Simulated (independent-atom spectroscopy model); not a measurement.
Model calculation of the angle-resolved photoelectron peak ratio of a uniform film on a substrate, with effective attenuation lengths from TPP-2M inelastic mean free paths (nominal band gaps) corrected for elastic scattering by the single-scattering albedo, Dirac-Hartree-Slater cross sections, magic-angle geometry in the dipole approximation. Angles are from the surface normal. Film AlN (3.18 g/cm³) on Si (2.33 g/cm³), photon energy 1253.6 eV, peaks N 1s (film) and Si 2s (substrate).

Attenuation lengths: 1.85 nm for the film peak in the film, 2.30 nm for the substrate peak in the film and 2.33 nm in the substrate.

Problem. The model is R = R∞·[1 − exp(−d/(L_f cos θ))]/exp(−d/(L_s cos θ)), with L_f and L_s the lengths of the film and substrate peaks in the film, and R∞ = 1.535 the ratio of the two bulk signals. How thick is the film?

| emission angle (°) | film/substrate ratio |
| --- | --- |
| 0 | 0.365 |
| 10 | 0.371 |
| 20 | 0.390 |
| 30 | 0.426 |
| 40 | 0.487 |
| 45 | 0.532 |
| 50 | 0.591 |
| 55 | 0.672 |

Solution. d = 0.41 nm. At normal emission 1 − exp(−d/L_f) = 0.199 and exp(−d/L_s) = 0.837, which gives R ≈ 0.365.
